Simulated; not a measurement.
Energies of structures of LiNbO$_{3}$ at several levels, each column relative to the first row (R3c, hR10, AFLOW prototype ABC3_hR10_161_a_a_b (as in LiNbO3), non-magnetic), in eV/atom. Geometries are relaxed with r2SCAN (plane waves to 500 eV, PAW, scalar-relativistic) unless a column says relaxed; all runs are the program, PAW (cutoffs: PBEsol, relaxed 420 eV). Columns compare only within themselves.

| structure | r2SCAN | PBEsol, relaxed |
|---|---|---|
| R3c, hR10, AFLOW prototype ABC3_hR10_161_a_a_b (as in LiNbO3), non-magnetic | 0.000 | 0.000 |
| R-3c, hR10, AFLOW prototype ABC3_hR10_167_a_b_e (as in LiNbO3), non-magnetic | +0.032 | +0.027 |
| Pnma, oP20, AFLOW prototype AB3C_oP20_62_c_cd_a (as in CaTiO3), non-magnetic | +0.038 | +0.030 |

At PBEsol, relaxed the lowest of those computed is still R3c, hR10, AFLOW prototype ABC3_hR10_161_a_a_b (as in LiNbO3), non-magnetic. Against r2SCAN, PBEsol moves these energy differences by -0.01 to -0.01 eV/atom and the volumes by -0.6 % to -0.4 %.

Probably no minimum, since a slightly shaken restart fell lower: R-3c, hR10, AFLOW prototype ABC3_hR10_167_a_b_e (as in LiNbO3), non-magnetic (by 0.03 eV/atom, to R3c).  1 generated cell of layers, chains or molecules, poorly bound without dispersion, is left out. Each run could gain symmetry but not lose that of its start, so entries can be saddle points. From databases, or of a type measured for this composition: R-3c, hR10, AFLOW prototype ABC3_hR10_167_a_b_e (as in LiNbO3), non-magnetic, the paraelectric high-temperature phase, and R3c, the ferroelectric phase found at room temperature; Pnma is a generated cell (placed on a structure type) that was not matched to a known phase here. Each structure is listed in the lowest spin state found for it. Energies are at zero temperature and pressure, without zero-point motion. The runs use different k-meshes, so differences are rounded accordingly. No spin polarisation in the result. Gaps of cells over 8 atoms come from the SCF mesh and high-symmetry points alone.
